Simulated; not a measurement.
MgS:
```
CELL_PARAMETERS angstrom
      0.00000     2.59090     2.59090
      2.59090     0.00000     2.59090
      2.59090     2.59090     0.00000
ATOMIC_POSITIONS crystal
  Mg 0.00000 0.00000 0.00000
  S  0.50000 0.50000 0.50000
```

Relaxed with PBEsol.

Decompose the optical modes at the zone centre into irreducible representations, and say which are infrared and Raman allowed.

Point group m-3m: Γ_opt = T1u. Infrared: T1u. Raman: none.

Assign frequencies (DFPT, DFT-PBEsol with PAW potentials; without the LO–TO term).

T1u 243 cm⁻¹.

Space group Fm-3m (rock salt). The PBEsol relaxation kept the symmetry of its start.

Potentials: the earlier of the program's two PAW sets. The files were generated under PBE; for other functionals the program regenerates the frozen cores, and for LDA and PBEsol the local potential too.
